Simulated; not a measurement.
According to PBEsol (plane waves, PAW), HfN in the cubic phase (Pm-3m; Hf on 3c, N on 3d) relaxes to a = 4.382 Å. Hf has 4 nearest neighbours from 2.19 Å (square planar); N has 4 nearest neighbours from 2.19 Å (square planar). Against the elements it lies at -0.81 eV/atom, with no fitted shifts.

Electronic character: metallic (no gap). Gap from PBEsol with spin–orbit coupling: none (metallic).

An equation-of-state fit gives a bulk modulus of 203 GPa. The relaxed-ion elastic constants in GPa are C11 = 386, C12 = 112, C44 = 61.5. The elastic constants imply a Debye temperature near 378 K. The highest mode at Γ lies at 485 cm⁻¹.

The start of the workflow was typed in or built on a structure type; neither database checked (COD, Materials Project) lists it. It is not the phase usual at ambient conditions (space group No. 225). The PBEsol relaxation kept the symmetry of its start; whether a distortion lowers the energy is not shown. No spin polarisation was allowed. With an odd number of electrons in the cell and no spin polarisation, the count alone makes it a metal. As this level gives no gap, shear constants depend on the k-mesh and smearing (Fermi–Dirac, 0.1 eV here). As this level gives no gap, phonon frequencies hold no LO–TO term and depend on the k-mesh and smearing (Fermi–Dirac, 0.1 eV here). The references are the lowest solids computed at this level, not always the standard phases (solids in place of the gases). Scalar-relativistic: spin–orbit coupling is off unless named, which matters more the heavier the elements.

Potentials: the earlier of the program's two PAW sets. The files were generated under PBE; for other functionals the program regenerates the frozen cores, and for LDA and PBEsol the local potential too.
